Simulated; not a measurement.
A starting guess for HfO2:

```
CELL_PARAMETERS angstrom
      2.98748     0.00000     0.00000
     -1.49374     2.58723     0.00000
      0.00000     0.00000     4.81942
ATOMIC_POSITIONS crystal
  Hf 0.00000 0.00000 0.00000
  O  0.33333 0.66667 0.25200
  O  0.66667 0.33333 0.74800
```

Question: What pressure and largest force component does PBE+D3(BJ) in a plane-wave PAW code find here?

Answer: 11.6 GPa and 2.50 eV/Å.

Question: Cell and atoms are relaxed under the start's symmetry. What changes?

Answer: The volume grows by 13.7 % and the energy changes by -368 meV/atom; space group P-3m1. Structure at the end of this first relaxation, on a 9×9×5 k-mesh:
```
CELL_PARAMETERS angstrom
      3.23984     0.00000     0.00000
     -1.61992     2.80579     0.00000
      0.00000     0.00000     4.65951
ATOMIC_POSITIONS crystal
  Hf 0.00000 0.00000 0.00000
  O  0.33333 0.66667 0.20860
  O  0.66667 0.33333 0.79140
```

The cell is a constructed one: a structure type filled with these elements; neither database checked (COD, Materials Project) lists it. It is not the phase usual at ambient conditions (monoclinic, space group No. 14). Symmetry was held in the PBE+D3(BJ) relaxation; its stability against distortions is not shown here. No spin polarisation was allowed. Scalar-relativistic: spin–orbit coupling is off unless named, which matters more the heavier the elements.

Potentials: the earlier of the program's two PAW sets.
